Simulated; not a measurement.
A distorted cell of Mg$_{2}$Si (antifluorite type, space group Fm-3m):

```xyz
6
Lattice="0.0000 6.3648 6.3648 3.1824 0.0000 3.1824 3.1824 3.1824 0.0000" Properties=species:S:1:pos:R:3 pbc="T T T"
Si     0.0000     0.0000     0.0000
Si     0.0000     3.1824     3.1824
Mg     1.5912     1.5912     1.5912
Mg     1.5912     4.7736     4.7736
Mg     5.2336     4.0836     4.7736
Mg     4.7736     7.9560     7.9560
```

Computed with PBE (plane waves to 420 eV, PAW, scalar-relativistic). k mesh 7×7×7 (Γ-centred), Fermi-Dirac smearing 0.05 eV. E stands for the smeared free energy. Compression counts positive. As the smearing reaches across the gap at some points, energies and forces of such displacements shift with the k mesh and the smearing. Mg2Si was relaxed with its symmetry unable to fall.

Task: Predict the force on every atom, in eV/Å.

Result: 
```
atom      Fx      Fy      Fz
----  ------  ------  ------
Si1    2.251  -1.897  -3.002
Si2    0.122  -0.383  -0.198
Mg3   -0.010  -1.069   0.226
Mg4    0.450  -0.478  -0.266
Mg5   -3.052   4.041   3.497
Mg6    0.238  -0.214  -0.256
```

Task: What is the stress tensor (GPa)?

Result: 
```
    3.5     -0.8     -3.6
   -0.8      5.3      2.6
   -3.6      2.6      4.3
```
The pressure, a third of the trace, is 4.4 GPa.

Task: In it atom 5 sits (0.460, -0.690, 0.000) Å away from its relaxed site. What is its energy relative to the relaxed cell?

Result: 1851 meV/cell.

(For displaced atoms, the force is minus the slope of the energy, and its curvature is a force constant, which sets phonon frequencies.)
